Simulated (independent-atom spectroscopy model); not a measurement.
## X-ray reflectivity of Bi₂Se₃ / Si

Calculated: specular X-ray reflectivity by Parratt recursion with Névot-Croce roughness and Henke factors; no beam divergence or background; θ is the grazing angle of incidence, not 2θ. Photon energy 8047.8 eV; layers from the top.

```
 layer  density (g/cm³)  thickness (nm)  roughness of its top (nm)
Bi₂Se₃             6.72            7.61                        0.6
    Si             2.33       substrate                       0.17
```

```
θ (°)  log₁₀ R
  0.1    -0.02
 0.15    -0.04
  0.2    -0.07
 0.25    -0.21
  0.3    -0.38
 0.35    -0.57
  0.4    -0.80
 0.45    -1.07
  0.5    -1.41
 0.55    -1.82
  0.6    -2.35
 0.65    -3.04
  0.7    -3.19
 0.75    -2.85
  0.8    -2.68
 0.85    -2.62
  0.9    -2.66
 0.95    -2.76
    1    -2.93
 1.05    -3.18
  1.1    -3.53
 1.15    -4.10
  1.2    -5.30
 1.25    -4.69
  1.3    -4.12
 1.35    -3.87
  1.4    -3.77
 1.45    -3.76
  1.5    -3.83
 1.55    -3.95
  1.6    -4.15
 1.65    -4.44
  1.7    -4.86
 1.75    -5.45
  1.8    -5.47
 1.85    -5.04
  1.9    -4.79
 1.95    -4.66
    2    -4.62
 2.05    -4.65
```

The reflectivity stays below one half from 0.3° on. Away from its ends the grid shows 3 minima deeper than 0.02 in log₁₀ R, and log₁₀ R is -4.6 at 2.05°.
